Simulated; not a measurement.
## How far is this TiSi from the hull?

Theory: DFT PBE, scalar-relativistic, plane waves, PAW. Settings: cutoff 420 eV, Γ-centred meshes spaced at most about 0.3 Å⁻¹, and about 0.25 Å⁻¹ or finer for metals (2π included), Gaussian smearing. No spin polarisation.

The zero of energy is the elements' standard structures at the same level; no fitted shifts are applied.

All energies are static (0 K, no zero-point motion).

The competitors are the elements and 4 reference phases of this chemical system (from databases or known types: Ti5Si3, Ti5Si4, TiSi, TiSi2), relaxed at the same level; other known phases may be missing.

The candidate was reached from: CuBi type. Only a and b repeat, and vacuum parts the sheet from its images along c.

```
Ti Si
1.0
     4.24202    0.00000    0.00000
    -2.12101    3.67370    0.00000
     0.00000    0.00000   23.80000
Ti Si
1 1
Direct
  0.00000 0.00000 0.29412
  0.33333 0.66667 0.29412
```

Problem. Is it stable, and against what?

Solution. Not the lowest form: another structure of the same formula lies lower. Its formation energy is 1.399 eV/atom. The lowest competing phase at this composition is this:

```
phase    space group             source  share of atoms  ΔE_f (eV/atom)
 TiSi  Pnma (No. 62)  Materials Project          1.0000          -0.774
```

The candidate lies 2.17 eV/atom above this phase. The rivals are bulk phases, so the margin includes the cost of making a free sheet.
